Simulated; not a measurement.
Data sheet: Ni (DFT)

Ni:
```
CELL_PARAMETERS angstrom
     -1.38342     1.38342     1.38342
      1.38342    -1.38342     1.38342
      1.38342     1.38342    -1.38342
ATOMIC_POSITIONS crystal
  Ni 0.00000 0.00000 0.00000
```
The run started spin-polarised and ended ferromagnetic.

Space group Im-3m (No. 229), bcc (W type); conventional cell a = 2.767 Å, b = 2.767 Å, c = 2.767 Å, α = 90.00°, β = 90.00°, γ = 90.00°.

Method: DFT-r²SCAN with PAW potentials. Structure relaxed to zero pressure with the same functional. Other levels are named where they apply.

**Cell and energy**

- Volume per atom = 10.59 Å³
- Density = 9.20 g/cm³

**Electronic structure**

Electronic character: metallic (no gap)
Density of states at the Fermi level: 1.1 states/eV per atom (mean over ±0.08 eV)

**Magnetism**

- Magnetic order = ferromagnetic
- Net moment = 0.63 μB per atom

**Mechanics**

* **Bulk modulus (Birch–Murnaghan fit)**: 214 GPa
* **Pressure derivative B′**: 5.0
* **Elastic constants (relaxed ions, GPa)**: C11 = 141, C12 = 253, C44 = 171
* **Mechanical stability**: unstable (C has a negative eigenvalue)

The first step of the workflow began from a Materials Project structure, measured or hypothetical; the Crystallography Open Database copy checked does not list it. It is not the phase usual at ambient conditions (space group No. 225). The r²SCAN relaxation kept the symmetry of its start. Spin order of the final state: ferromagnetic, chosen from 3 collinear starts compared on coarse meshes (ties went to the first, and starts can fall back to one state), not a proven ground state. Other orbital occupations within this spin state were not tried. For itinerant 3d metals, meta-GGAs of the SCAN family and hybrids are commonly reported to give too large moments. As this level gives no gap, shear constants depend on the k-mesh and smearing (Fermi–Dirac, 0.1 eV here).

Potentials: the earlier of the program's two PAW sets. The files were generated under PBE; for other functionals the program regenerates the frozen cores, and for LDA and PBEsol the local potential too.
